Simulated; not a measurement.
Relaxed-ion elastic tensor of W3N (A15 (Cr3Si type), space group No. 223) in GPa (Voigt order), the unnamed program at the r²SCAN level (PAW); density 16.96 g/cm³, 13.85 Å³ per atom.

```csv
,1,2,3,4,5,6
1,377,203,203,0.0,0.0,0.0
2,203,377,203,0.0,0.0,0.0
3,203,203,377,0.0,0.0,0.0
4,0.0,0.0,0.0,-88.5,0.0,0.0
5,0.0,0.0,0.0,0.0,-88.5,0.0
6,0.0,0.0,0.0,0.0,0.0,-88.5
```

Is the crystal mechanically stable?

No: the smallest eigenvalue of C is -88.5 GPa.

Space group Pm-3n (A15 (Cr3Si type)). The start of the workflow was typed in or built on a structure type; neither database checked (COD, Materials Project) lists it. Its standing as an ambient phase is unchecked. Symmetry was held in the r²SCAN relaxation. At this level the phase is mechanically unstable. The workflow began spin-polarised and lost its moments. Its formation energy is positive at this level, and with a negative shear constant the cell isn't metastable either. As this level gives no gap, shear constants depend on the k-mesh and smearing (Fermi–Dirac, 0.1 eV here). Scalar-relativistic: spin–orbit coupling is off unless named, which matters more the heavier the elements.

Potentials: the earlier of the program's two PAW sets. The files were generated under PBE; for other functionals the program regenerates the frozen cores, and for LDA and PBEsol the local potential too.
